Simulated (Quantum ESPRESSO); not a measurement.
Electric field gradients in SiO2

```xyz
12
Lattice="-4.4720 4.4720 2.6118 4.4720 -4.4720 2.6118 4.4720 4.4720 -2.6118" Properties=species:S:1:pos:R:3 pbc="T T T"
Si     1.5821     1.5821     0.0000
Si     2.8899     2.8899     2.6118
Si     2.8899    -2.8899     2.6118
Si    -2.8899     2.8899     2.6118
O      2.2360     2.2360     1.3059
O     -2.2360     2.2360     1.3059
O      2.2360     2.2360    -1.3059
O      2.2360    -2.2360     1.3059
O      1.8653     0.0000     0.0000
O      7.0788     0.0000     0.0000
O      0.0000     1.8653     0.0000
O      0.0000     7.0788     0.0000
```
Geometry: a computed entry of the Materials Project; it was not checked against measured cells. It is SiO2 in I4/mmm; whether this form has been observed was not checked. Stability against distortions was not tested. Forces on the atoms reach 0.13 eV/Å at this level.

Principal values are ordered |Vxx| ≤ |Vyy| ≤ |Vzz|, η = (Vxx − Vyy)/Vzz, and C_Q = eQVzz/h is given by its size. Cores are frozen. Against all-electron runs on small test molecules, this scheme's |Vzz| missed by −6 % on Si, −2 to +6 % on O. The structure is static (0 K, no zero-point motion).

Quadrupole moments taken as inputs (sizes, barn, from the tables of PySCF and pymatgen): ¹⁷O 0.0256.

Question: What do the calculations give at each independent site (field gradients by the PAW reconstruction of the field gradient on a scalar-relativistic PBE ground state (a modified build of Quantum ESPRESSO, JTH datasets), 22.5 Ha, k-mesh 5×5×5 through Γ)?

Answer: 
```tsv
site	site symmetry	Vzz (a.u.)	η_Q	∣C_Q∣ (MHz)
Si (atoms 1, 2, 3, 4)	m2m	0.047	0.77	–
O1 (atoms 5, 6, 7, 8)	2/m	1.026	0.00	6.17 (¹⁷O)
O2 (atoms 9, 10, 11, 12)	m2m	0.985	0.05	5.93 (¹⁷O)
```
